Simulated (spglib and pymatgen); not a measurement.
**CaSi3Ir in I4mm**

Space group I4mm (No. 107); a = 4.189 Å, b = 4.189 Å, c = 9.887 Å, α = 90.00°, β = 90.00°, γ = 90.00°

| atom | site | symmetry | x | y | z |
|---|---|---|---|---|---|
| Ca | 2a | 4mm | 0.0000 | 0.0000 | 0.0000 |
| Si | 2a | 4mm | 0.0000 | 0.0000 | 0.4089 |
| Si | 4b | 2mm. | 0.0000 | 0.5000 | 0.2590 |
| Ir | 2a | 4mm | 0.0000 | 0.0000 | 0.6471 |

The cell is strained by -2 % along [010]; perpendicular directions and fractional coordinates are kept.

**Question.** Which space group has the crystal after this change?

**Answer.** Orthorhombic, point group mm2 (order 4, from 8), Pearson symbol oI10. Sites in one of the equivalent settings:

Space group Imm2 (No. 44); a = 4.1052 Å, b = 4.1890 Å, c = 9.8866 Å, α = 90.00°, β = 90.00°, γ = 90.00°

| atom | site | symmetry | x | y | z |
|---|---|---|---|---|---|
| Ca | 2a | mm2 | 0.0000 | 0.0000 | 0.0000 |
| Si | 2a | mm2 | 0.0000 | 0.0000 | 0.5911 |
| Si | 2b | mm2 | 0.5000 | 0.0000 | 0.2410 |
| Si | 2b | mm2 | 0.0000 | 0.5000 | 0.2410 |
| Ir | 2a | mm2 | 0.0000 | 0.0000 | 0.3529 |

Coordinates from mp-1068653 of the Materials Project (computed, not measured). Worked out with spglib and pymatgen to 0.01 Å.
